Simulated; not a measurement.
W2CF2:
```yaml
crystal:
  lattice:
    - [2.97925, 0.00000, 0.00000]
    - [-1.48962, 2.58010, 0.00000]
    - [0.00000, 0.00000, 37.00000]
  atoms:
    - { symbol: F, position: [0.00000, 0.00000, 0.42549] }
    - { symbol: W, position: [0.66667, 0.33333, 0.46733] }
    - { symbol: C, position: [0.00000, 0.00000, 0.50000] }
    - { symbol: W, position: [0.33333, 0.66667, 0.53267] }
    - { symbol: F, position: [0.00000, 0.00000, 0.57451] }
```
Free-standing layer in the xy plane with vacuum along z and no interaction between images.

Relaxed with PBE.

Question: Decompose the optical modes at Γ and say which are infrared and Raman allowed.

Answer: Point group -3m: 2A1g + 2A2u + 2Eg + 2Eu. Infrared: A2u, Eu. Raman: A1g, Eg.

Question: Assign frequencies (DFPT, plane-wave PAW PBE).

Answer: Eu 84i, Eg 46, Eg 117, A1g 170, A1g 416, A2u 435, Eu 574, A2u 685 cm⁻¹.

Space group P-3m1 (M2XT2 MXene (hcp sites)-type). The layer was typed in or built on a layer type; whether it exists free-standing was not checked. The PBE relaxation kept the symmetry of its start. At this level the flat layer is dynamically unstable (imaginary phonons). The run is not spin-polarised. No Hubbard U is applied. As this level gives no gap, phonon frequencies hold no LO–TO term and depend on the k-mesh and smearing (Fermi–Dirac, 0.1 eV here). Spin–orbit coupling is left out wherever it is not named.

Potentials: the later of the program's two PAW sets.
